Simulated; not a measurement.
A: BAs (zinc blende), a = 4.768 Å, b = 4.768 Å, c = 4.768 Å, α = 90.00°, β = 90.00°, γ = 90.00°
B: CeO2 (fluorite), a = 5.398 Å, b = 5.398 Å, c = 5.398 Å, α = 90.00°, β = 90.00°, γ = 90.00°
C: Ni (fcc, Cu type), a = 3.4628 Å, b = 3.4628 Å, c = 3.4628 Å, α = 90.00°, β = 90.00°, γ = 90.00°
D: CsPbCl$_{3}$ (cubic perovskite), a = b = c = 5.6186 Å, α = β = γ = 90.00°
E: hypothetical Ag₂S (anti-fluorite), a = b = c = 6.090 Å, α = β = γ = 90.00°

Scan: energy against volume (even scaling of the relaxed cell, symmetry kept). One method and one kind of scan serve all of them; meshes and ranges differ. Ag2S was placed on the fluorite prototype; in this space group it isn't among the measured cells at hand, so it is a hypothetical phase, unless it forms under other conditions; the measured ambient cells at hand have space group No. 14. All were relaxed with their symmetry unable to fall. At this level the bands of Ag2S touch or barely overlap. CeO2 is run without spin polarisation. Relaxed Ni ends ferromagnetic. Spin-orbit coupling is left out. This is a high-temperature form of CsPbCl3. For Ni, other magnetic orders were not checked. The f shell of Ce in CeO2 is formally empty.

Question: Rank these by bulk modulus (fitted) (lowest first), as PBEsol (plane waves to 420 eV, PAW, scalar-relativistic) gives it.

Answer: D (25.0 GPa), E (82.1 GPa), A (140 GPa), B (192 GPa), C (229 GPa)

(A scan under strain: stresses follow from slopes of the energy per volume, elastic moduli from its curvatures.)
